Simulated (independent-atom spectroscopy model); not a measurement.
**X-ray reflectivity of Al₂O₃ / Si**

Calculated: specular X-ray reflectivity by Parratt recursion with Névot-Croce roughness and Henke factors; no beam divergence or background; θ is the grazing angle of incidence, not 2θ. Photon energy 10000 eV; layers from the top.

```tsv
layer	density (g/cm³)	thickness (nm)	roughness of its top (nm)
Al₂O₃	3.61	4.44	0.15
Si	2.33	substrate	0.41
```

(θ (°), log₁₀ R): (0.100, 0.00), (0.150, -0.01), (0.200, -0.58), (0.250, -1.04), (0.300, -1.35), (0.350, -1.61), (0.400, -1.84), (0.450, -2.07), (0.500, -2.30), (0.550, -2.53), (0.600, -2.77), (0.650, -3.02), (0.700, -3.28), (0.750, -3.53), (0.800, -3.73), (0.850, -3.84), (0.900, -3.87), (0.950, -3.86), (1.000, -3.85), (1.050, -3.85), (1.100, -3.87), (1.150, -3.92), (1.200, -3.98), (1.250, -4.07), (1.300, -4.17), (1.350, -4.29), (1.400, -4.42), (1.450, -4.56), (1.500, -4.70), (1.550, -4.82), (1.600, -4.90), (1.650, -4.94), (1.700, -4.95), (1.750, -4.95), (1.800, -4.94), (1.850, -4.95), (1.900, -4.96), (1.950, -4.99), (2.000, -5.04), (2.050, -5.10), (2.100, -5.16), (2.150, -5.24), (2.200, -5.33), (2.250, -5.41), (2.300, -5.49), (2.350, -5.56), (2.400, -5.61), (2.450, -5.64), (2.500, -5.66), (2.550, -5.68)

The reflectivity stays below one half from 0.2° on. Away from its ends the grid shows no minima deeper than 0.02 in log₁₀ R, and log₁₀ R is -5.7 at 2.55°.
